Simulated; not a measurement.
A starting guess for TeMo:

```xyz
2
Lattice="3.0566 0.0000 0.0000 0.0000 3.0566 0.0000 0.0000 0.0000 4.2363" Properties=species:S:1:pos:R:3 pbc="T T T"
Mo     0.0000     0.0000     0.0000
Te     1.5283     1.5283     2.1181
```

Question: What pressure does DFT-r²SCAN with PAW potentials find here?

Answer: -2.5 GPa.

Question: Cell and atoms are relaxed under the start's symmetry. What changes?

Answer: The volume shrinks by 7.4 % and the energy changes by -649 meV/atom; space group Pm-3m (from P4/mmm). Structure at the end of this first relaxation, on a coarse k-mesh:
```xyz
2
Lattice="3.3206 0.0000 0.0000 0.0000 3.3206 0.0000 0.0000 0.0000 3.3224" Properties=species:S:1:pos:R:3 pbc="T T T"
Mo     0.0000     0.0000     0.0000
Te     1.6603     1.6603     1.6612
```

The start of the workflow was typed in or built on a structure type; neither database checked (COD, Materials Project) lists it. Whether it is the stable phase at ambient conditions was not checked. Symmetry was held in the r²SCAN relaxation; its stability against distortions is not shown here. The run is not spin-polarised. Its formation energy is positive at this level, so the cell may be metastable or incomplete. Spin–orbit coupling is left out wherever it is not named.

Potentials: the earlier of the program's two PAW sets. The files were generated under PBE; for other functionals the program regenerates the frozen cores, and for LDA and PBEsol the local potential too.
